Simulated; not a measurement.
Relaxed Ba (bcc, W type):

```
Ba
1.0
   -5.02120     5.02120     5.02120
    2.51060    -2.51060     2.51060
    2.51060     2.51060    -2.51060
Ba
2
Cartesian
  0.00000   0.00000   0.00000
 -2.51060   2.51060   2.51060
```

In this cell atom 2 (Ba, nearest neighbour Ba at 4.348 Å; its periodic images, 4.3 Å or more away, move with it) is moved by s along Cartesian z, unit vector (0.000, 0.000, 1.000); all other atoms and the cell stay fixed.

The numbers are results of PBE (plane waves to 420 eV, PAW, scalar-relativistic), not measurements. k mesh 11×11×11 (Γ-centred), Fermi-Dirac smearing 0.05 eV. The energy includes the smearing's −TS. With partly filled bands, energies and forces of such displacements shift with the k mesh and the smearing. Ba was relaxed with its symmetry unable to fall. The relaxation of Ba began in Cmcm and ended in this group. The zero of ΔE is the undisplaced structure.

Q: Estimate the ΔE (meV/cell) for s (Å) = -0.696, -0.522, -0.174, 0.348, 0.870.

A: 
```csv
s (Å),ΔE (meV/cell)
-0.696,188
-0.522,106
-0.174,12
0.348,47
0.870,292
```

(For displaced atoms, the force is minus the slope of the energy, and its curvature is a force constant, which sets phonon frequencies.)
